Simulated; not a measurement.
Input and command of a plane-wave DFT calculation:

```yaml
crystal:
  lattice:
    - [0.0, 4.3353857113, 0.0]
    - [0.0, 0.0, 4.3353857113]
    - [8.6707714226, 0.0, 0.0]
  atoms:
    - { symbol: Ca, position: [0.0, 0.0, 0.0] }
    - { symbol: Ca, position: [0.0, 0.0, 0.5] }
    - { symbol: Zn, position: [0.5, 0.5, 1.0] }
    - { symbol: Zn, position: [0.5, 0.5, 0.5] }
    - { symbol: Zn, position: [1.0, 0.5, 0.25] }
    - { symbol: Zn, position: [1.0, 0.5, 0.75] }
    - { symbol: Zn, position: [0.5, 1.0, 0.25] }
    - { symbol: Zn, position: [0.5, 1.0, 0.75] }
basis:
  ecutwfc: 420
kpoints:
  mp_grid: { grid: [6, 6, 4] }
hamiltonian:
  xc: pbe
scf:
  occupations: { method: gaussian, width: 0.1 }
output:
  forces: true
  stress: true
  eigenvalues: true
```

```bash
dft run input.yaml --threads 1 --pin off --max-ram 2560MiB --backend cpu --events-out ev --progress --plain --runs-dir out
```

Processor: Arm Neoverse N1, 1 thread, on a host shared with other jobs.

Estimate time, memory and problem size.

About 30 s on 1 thread of Arm Neoverse N1 (shared host), peak memory 0.49 GiB. It solves 56 bands at 30 k points (the mesh reduced by the symmetry that the task leaves, which can be less than the crystal's) with about 3197 plane waves, in 8 SCF iterations.
